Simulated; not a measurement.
Input:

Input:
```yaml
crystal:
  lattice:
    - [-3.1082655468, 3.1082655468, 2.6788636072]
    - [3.1082655468, -3.1082655468, 2.6788636072]
    - [3.1082655468, 3.1082655468, -2.6788636072]
  atoms:
    - { symbol: Co, position: [0.25, 0.25, 0.0] }
    - { symbol: Co, position: [0.75, 0.75, 0.0] }
    - { symbol: Sn, position: [0.1665967479, 0.3334032521, 0.5] }
    - { symbol: Sn, position: [0.8334032521, 0.6665967479, 0.5] }
    - { symbol: Sn, position: [0.3334032521, 0.8334032521, 0.1668065042] }
    - { symbol: Sn, position: [0.6665967479, 0.1665967479, 0.8331934958] }
kpoints:
  mp_grid: { grid: [10, 10, 10] }
basis: { xc_grid: 2 }
hamiltonian:
  xc: lda
  pseudopotentials: { kind: paw }
scf:
  occupations: { method: gaussian, width: 0.1 }
relax:
  f_tol: 0.002
  max_steps: 60
  cell: { stress_tol: 0.015 }
output: { eigenvalues: true }
```

Output (shortened):

```
Pseudopotential: Co, paw, valence charge 17
Pseudopotential: Sn, paw, valence charge 14
Functional definition: SPW92
Crystal: 6 atoms, lattice volume = 103.525 Å³
Basis set: ecut = 420 eV, 2041 PW (Γ), exchange–correlation on 72×72×72 points (8 copies of the dense FFT grid, shifted against one another)
Bands: 54, of which v1, the nominal top of the filled ones, is band 45 counted from 1 (44 counted from 0)
Symmetry: 16 space group operations
Space group: I4/mcm (ITA 140), of the structure as read, at distance tolerance 4.7e-5 Å
k-points: 102 of 1000
SCF 1 converged in 7 iterations: F = -33644.493429 eV  dr2 = 9.02e-8
relax step   1: F+E_penalty+E_count = -33644.49342866 eV  Δ(F+E_penalty+E_count) = +0.000e0 eV  max|allowed force component| = 1.367e-2 eV/Å  Δτ_max = 0.0000 Å  P = -0.026 GPa  Ω = 103.525 Å³  (7 SCF iters, dr2 threshold 1.00e-7 eV, accepted)
Crystal: 6 atoms, lattice volume = 103.354 Å³
SCF 2 converged in 6 iterations: F = -33644.492888 eV  dr2 = 5.74e-10
relax step   2: F+E_penalty+E_count = -33644.49288847 eV  Δ(F+E_penalty+E_count) = +5.402e-4 eV  max|allowed force component| = 4.354e-2 eV/Å  Δτ_max = 0.0068 Å  P = +0.155 GPa  Ω = 103.354 Å³  energy of the carried Pulay correction = +1.144e-4 eV  (6 SCF …
Crystal: 6 atoms, lattice volume = 103.513 Å³
SCF 3 converged in 9 iterations: F = -33644.493644 eV  dr2 = 5.43e-13
relax step   3: F+E_penalty+E_count = -33644.49364377 eV  Δ(F+E_penalty+E_count) = -2.151e-4 eV  max|allowed force component| = 2.388e-3 eV/Å  Δτ_max = 0.0012 Å  P = -0.015 GPa  Ω = 103.513 Å³  energy of the carried Pulay correction = +8.573e-6 eV  (9 SCF iters, accepted)
Crystal: 6 atoms, lattice volume = 103.499 Å³
SCF 4 converged in 6 iterations: F = -33644.493666 eV  dr2 = 1.67e-11
relax step   4: F+E_penalty+E_count = -33644.49366640 eV  Δ(F+E_penalty+E_count) = -2.263e-5 eV  max|allowed force component| = 4.828e-5 eV/Å  Δτ_max = 0.0002 Å  P = +0.001 GPa  Ω = 103.499 Å³  energy of the carried Pulay correction = +1.736e-5 eV  (6 SCF …
Crystal: 6 atoms, lattice volume = 103.499 Å³
SCF 5 converged in 8 iterations: F = -33644.493652 eV  dr2 = 8.33e-16
relax step   5: F+E_penalty+E_count = -33644.49365204 eV  Δ(F+E_penalty+E_count) = +1.436e-5 eV  max|allowed force component| = 3.855e-5 eV/Å  Δτ_max = 0.0000 Å  P = +0.001 GPa  Ω = 103.499 Å³  stress off target by 1.19e-3 GPa  SCF on the basis re-selected at …
SCF converged after 8 iterations
Stability not checked: this state was not tested for a lower state beside it, because too few of the mixer's solves of this state at the end of the SCF gave a …
Free energy (F): -33644.493652 eV
Harris-Foulkes:  -33644.493652 eV  (|F-HF|=0.00e0)
Internal energy: -33644.481334 eV  (E = F + TS)
E sigma→0 (E₀):  -33644.487493 eV
Entropy (-TS):   -0.012318 eV (-2.053 meV/atom)
Fermi energy:    15.734218 eV
--- Per-component energies (eV) ---
  E_band       = -625.094079
  E_kinetic    = 1676.369806
  E_local      = -9629.980133  (includes V_loc(G=0)·N_el)
  E_nonlocal   = 820.354332
  E_hartree    = 4871.426294
  E_xc         = -1835.629317
  E_vxc        = -809.901714  (∫ρ·V_xc dr)
  E_paw        = -18899.812353  (= ΣΔE_a)
  E_vpaw       = -2424.789023  (= ΣTr[D̂ρ^β])
  E_aug_tail   = 0.000063  (compensation charges beyond the density's cutoff)
  E_ewald      = -10649.746120
  E_core_change = 2.536094  (= ΣΔE_core)
  E_smearing   = -0.012318  (= −TS)
  E_closure    =  0.000000  (closes the sum)
  Σ components = -33644.493652   (vs F -33644.493652, Δ=0.00e0)
--- Forces (eV/Å), atoms counted from 1 ---
  atom   1  Co     0.00000000     0.00000000     0.00000000
  atom   2  Co     0.00000000     0.00000000     0.00000000
  atom   3  Sn     0.00003855    -0.00003855     0.00000000
  atom   4  Sn    -0.00003855     0.00003855     0.00000000
  atom   5  Sn     0.00003855     0.00003855     0.00000000
  atom   6  Sn    -0.00003855    -0.00003855     0.00000000
  max |Σ_I F_I| component: 3.47e-17 eV/Å
--- Stress (GPa, compression-positive) ---
        0.001195       0.000000       0.000000
        0.000000       0.001195       0.000000
        0.000000       0.000000       0.000387
  P = ⅓ Tr σ = 0.0009 GPa (0.009 kbar)
--- Band table (eV; the first three rows and the last of 102) ---
  k-point 0: bands = ["-77.9739", "-77.9666", "-41.7432", "-41.7112", "-41.7112", "-41.7033", "-41.7033", "-41.6597", "-5.8042", "-5.7815", "-5.7486", "-5.7486", "-5.7458", "-5.7434", "-5.7187", "-5.7028", "-5.7028", "-5.6572", "-5.6367", "-5.5776", …
  k-point 1: bands = ["-77.9739", "-77.9666", "-41.7432", "-41.7112", "-41.7112", "-41.7033", "-41.7033", "-41.6597", "-5.8110", "-5.7771", "-5.7747", "-5.7585", "-5.7449", "-5.7363", "-5.7032", "-5.6943", "-5.6883", "-5.6564", "-5.6378", "-5.5928", …
  k-point 2: bands = ["-77.9739", "-77.9666", "-41.7432", "-41.7113", "-41.7112", "-41.7033", "-41.7033", "-41.6597", "-5.8325", "-5.7816", "-5.7807", "-5.7645", "-5.7375", "-5.7346", "-5.7040", "-5.6900", "-5.6667", "-5.6371", "-5.6315", "-5.6142", …
  k-point 101: bands = ["-77.9739", "-77.9666", "-41.7434", "-41.7115", "-41.7115", "-41.7033", "-41.7033", "-41.6597", "-5.8439", "-5.8279", "-5.8220", "-5.7663", "-5.7057", "-5.7057", "-5.6931", "-5.6931", "-5.6521", "-5.6521", "-5.6462", "-5.6036", …
--- Relaxed structure (4 steps of the walk, 3 accepted, 1 SCFs on fresh bases) ---
  F+E_penalty+E_count = -33644.49365204 eV   max|allowed force component| = 3.855e-5 eV/Å   (the final SCF, on the basis selected at the relaxed cell)
  cell:  # Å, volume = 103.4994 Å³
    - [-3.105852734972624, 3.105852734972624, 2.6823539068723736]
    - [3.105852734972624, -3.105852734972624, 2.6823539068723736]
    - [3.105852734972624, 3.105852734972624, -2.6823539068723736]
  atoms:
    - { symbol: Co, position: [0.24999999999999997, 0.24999999999999997, 0.0] }
    - { symbol: Co, position: [0.7499999999999999, 0.7499999999999999, 0.0] }
    - { symbol: Sn, position: [0.16643510983490714, 0.33356489016509294, 0.5000000000000001] }
    - { symbol: Sn, position: [0.8335648901650928, 0.6664351098349071, 0.5000000000000001] }
    - { symbol: Sn, position: [0.3335648901650928, 0.8335648901650928, 0.16712978033018583] }
    - { symbol: Sn, position: [0.6664351098349071, 0.16643510983490717, 0.8328702196698142] }
```

Cost: about 4 core-minutes (a rough figure) on shared cores.

The workflow started from a Materials Project entry (that database holds measured and hypothetical structures alike); the Crystallography Open Database files this formula in space group No. 140, but the cells were not matched. Its standing as an ambient phase is unchecked. The cell was relaxed with LDA under the symmetry of its start; its stability against distortions is not shown here. No spin polarisation was allowed. Scalar-relativistic: spin–orbit coupling is off unless named, which matters more the heavier the elements.

Potentials: the later of the program's two PAW sets.

The program is a plane-wave DFT code.
